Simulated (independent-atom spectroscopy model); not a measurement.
## Simulated characterisation of KAsO₃

Density 3.069 g/cm³ (from a DFT-relaxed cell); formula mass 162 g/mol; mass fractions K 24.1 %, As 46.2 %, O 29.6 %.

**Photoelectron survey.** Peak areas are calculated for a homogeneous solid (computed cross sections, dipole angular factors, TPP-2M paths, tabulated binding energies of the elements, no chemical shifts). The TPP-2M gap parameter is set to 0, which shortens the paths if the solid is an insulator. At this photon energy non-dipole terms are ignored and TPP-2M is extrapolated. Listed are full shells bound by more than 14 eV, with kinetic energy above 150 eV and area above 1 % of the strongest (a doublet is listed only if both partners pass the cuts on binding and kinetic energy, and then whole if its stronger partner passes 1 %); Auger lines and the 2s levels of N, O and F are left out, and shallow levels are bands in real solids.

Conditions: photon energy 9251.7 eV, 54.7° between source and analyser.

```
binding energy (eV)  assignment  relative intensity
               34.8        K 3s                 1.3
              141.2    As 3p3/2                 6.0
              146.2    As 3p1/2                 3.3
              204.7       As 3s                10.4
              294.6     K 2p3/2                 2.0
              297.3     K 2p1/2                 1.1
              378.6        K 2s                10.2
              532.0        O 1s                13.4
             1323.6    As 2p3/2                39.0
             1359.1    As 2p1/2                21.5
             1527.0       As 2s                59.1
             3608.4        K 1s               100.0
```

**X-ray optical constants.** Computed refractive index n = 1 − δ + iβ (Henke tables, independent atoms, no near-edge structure). The attenuation length counts photoabsorption alone, and no critical angle is given where β exceeds 0.3 δ.

```
hν (eV)          δ          β  attenuation length (μm)  critical angle (°)
   92.1  2.643e-02  1.626e-02                   0.0659                   –
    182  8.912e-03  4.779e-03                    0.113                   –
  183.3  8.814e-03  4.711e-03                    0.114                   –
 4510.8  2.933e-05  2.401e-06                     9.11               0.439
   5280  2.148e-05  1.335e-06                     14.0               0.376
 6403.8  1.458e-05  6.483e-07                     23.8               0.309
 8047.8  9.183e-06  2.734e-07                     44.8               0.246
 9251.7  6.910e-06  1.602e-07                     66.6               0.213
12398.4  3.786e-06  2.144e-07                     37.1               0.158
```

The total electron density is 0.867 per Å³.

**Core-loss edges.** Calculated core-loss signals from Born partial cross sections, each subshell integrated from its own tabulated edge; fine structure, white lines and giant resonances are missing. Listed are K, p, d and f edges from 35 to 3200 eV; where a pair is split by more than 0.35 of the window only the lower edge is given, and overlap of windows is ignored.

Conditions: 100 keV beam, collection semi-angle 50 mrad, window 100 eV.

```csv
edge (eV),assignment,relative intensity,cross section (b)
42,"As M4,5",100.0,304000
141,"As M2,3",7.0,21300
295,"K L2,3",11.3,34400
532,O K,2.8,2880
1324,As L3,0.27,824
```

**Electron-excited X-ray lines.** Line intensities are computed for a thin foil, without absorption or detector efficiency. Only a fixed set of main lines is modelled (Kα, Kβ; from Sc Lℓ, Lη, Lα, Lβ1-4,6,15, Lγ1-3; from Gd Mα and Mβ, which are rough), and Siegbahn partners within 80 eV are merged at their weighted mean. Lines under 0.5 % are left out.

Conditions: 80 keV beam, spectrum up to 20 keV.

Peaks as energy (keV) (assignment, relative intensity): 0.525 (O Kα1,2, 100.0), 1.120 (As Lℓ, 2.9), 1.155 (As Lη, 1.1), 1.282 (As Lα1,2, 61.6), 1.317 (As Lβ1, 26.0), 1.384 (As Lβ3,4, 3.6), 3.313 (K Kα1,2, 58.3), 3.590 (K Kβ1,3, 6.7), 10.532 (As Kα1,2, 39.4), 11.724 (As Kβ1,3, 5.8).
